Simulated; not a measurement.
B$_{2}$CO:
Space group P-4m2 (No. 115); a = 2.645 Å, b = 2.645 Å, c = 3.651 Å, α = 90.00°, β = 90.00°, γ = 90.00°

```tsv
atom	site	symmetry	x	y	z
B	2g	2mm.	0.0000	0.5000	0.2294
C	1a	-4m2	0.0000	0.0000	0.0000
O	1c	-4m2	0.5000	0.5000	0.5000
```

This is the PBEsol-relaxed structure.

Problem. All from the unnamed program at the PBEsol level (PAW), unless another level is named. Estimate the highest zone-centre frequency (without LO–TO term).

Solution. 1202 cm⁻¹.

Problem. Give the Young's modulus.

Solution. 546 GPa.

Problem. Give the vibrational entropy at 300 K.

Solution. 5.8 J/(K·mol of atoms).

Problem. Next, the zero-point energy?

Solution. 135.9 meV/atom.

The start of the workflow was typed in or built on a structure type; neither database checked (COD, Materials Project) lists it. Its standing as an ambient phase is unchecked. Symmetry was held in the PBEsol relaxation; its stability against distortions is not shown here.

Potentials: the earlier of the program's two PAW sets. The files were generated under PBE; for other functionals the program regenerates the frozen cores, and for LDA and PBEsol the local potential too.
